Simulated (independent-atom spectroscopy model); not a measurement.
# MnCu₂GeS₄: ion backscattering

Material: MnCu₂GeS₄, density 4.126 g/cm³ (from a DFT-relaxed cell). Simulated ion backscattering from a thin film (Rutherford cross sections with L'Ecuyer screening, mean atomic weights, no energy loss or resonances); ideal resolution, and atoms about as light as the ion give no peak.

Input settings:

```yaml
task: "rbs"
elements: ["Mn", "Cu", "Ge", "S"]
counts: [1, 2, 1, 4]
density: 4.126   # g/cm^3
ion: "He"
ion_energy: 2.3   # MeV
scattering_angle: 120   # deg
```

Conditions: 2.3 MeV ⁴He ions, scattering angle 120°.

```tsv
energy (keV)	assignment	relative intensity	kinematic factor	cross section (b/sr)
1578	S	60.2	0.6861	0.437
1848	Mn	37.1	0.8033	1.08
1903	Cu	100.0	0.8276	1.45
1949	Ge	60.9	0.8475	1.77
```

**Question.** How do the shares of the listed intensity compare with the atomic fractions?

**Answer.** Cu: 38.7 % of the intensity, 25.0 % of the atoms; Ge: 23.6 % of the intensity, 12.5 % of the atoms; S: 23.3 % of the intensity, 50.0 % of the atoms; Mn: 14.4 % of the intensity, 12.5 % of the atoms. The Rutherford cross section grows roughly as Z².
